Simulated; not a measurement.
Total density of states per atom from DFT-PBE+D3(BJ) with PAW potentials, in 0.25 eV bins, energy from the Fermi level:

| E (eV) | states/eV/atom |
|---|---|
| -7.85 | 0.00 |
| -7.60 | 0.00 |
| -7.35 | 0.03 |
| -7.10 | 0.78 |
| -6.85 | 6.59 |
| -6.60 | 9.95 |
| -6.35 | 2.54 |
| -6.10 | 0.11 |
| -5.85 | 0.00 |
| -5.60 | 0.32 |
| -5.35 | 0.46 |
| -5.10 | 0.63 |
| -4.85 | 1.02 |
| -4.60 | 0.55 |
| -4.35 | 0.30 |
| -4.10 | 0.30 |
| -3.85 | 0.35 |
| -3.60 | 0.38 |
| -3.35 | 0.40 |
| -3.10 | 0.44 |
| -2.85 | 0.47 |
| -2.60 | 0.56 |
| -2.35 | 0.62 |
| -2.10 | 0.60 |
| -1.85 | 0.59 |
| -1.60 | 0.59 |
| -1.35 | 0.58 |
| -1.10 | 0.58 |
| -0.85 | 0.58 |
| -0.60 | 0.60 |
| -0.35 | 0.61 |
| -0.10 | 0.54 |
| 0.15 | 0.09 |
| 0.40 | 0.07 |
| 0.65 | 0.08 |
| 0.90 | 0.10 |
| 1.15 | 0.12 |
| 1.40 | 0.14 |
| 1.65 | 0.16 |
| 1.90 | 0.18 |
| 2.15 | 0.21 |
| 2.40 | 0.25 |
| 2.65 | 0.29 |
| 2.90 | 0.36 |
| 3.15 | 0.49 |
| 3.40 | 0.38 |
| 3.65 | 0.47 |
| 3.90 | 0.34 |
| 4.15 | 0.14 |
| 4.40 | 0.19 |
| 4.65 | 0.23 |

Q: Pick the material that matches.
A. AlP, rock salt
B. ZnSe, rock salt
C. CuI, P4/nmm (Cu on 2b, I on 2c)
D. ZnS, rock salt

A: B, ZnSe, rock salt. Within 0.5 eV of the Fermi level: Se 4p 84 %, Zn 4s 10 %. Projections are on Löwdin-orthogonalised atomic valence shells; empty p or d shells of many metals are not among them.

Space group Fm-3m (rock salt). This is a known high-pressure phase of the composition, computed here at zero pressure and temperature. The cell was relaxed with PBE+D3(BJ) under the symmetry of its start; whether a distortion lowers the energy is not shown. Scalar-relativistic: spin–orbit coupling is off unless named, which matters more the heavier the elements.

Potentials: the earlier of the program's two PAW sets.
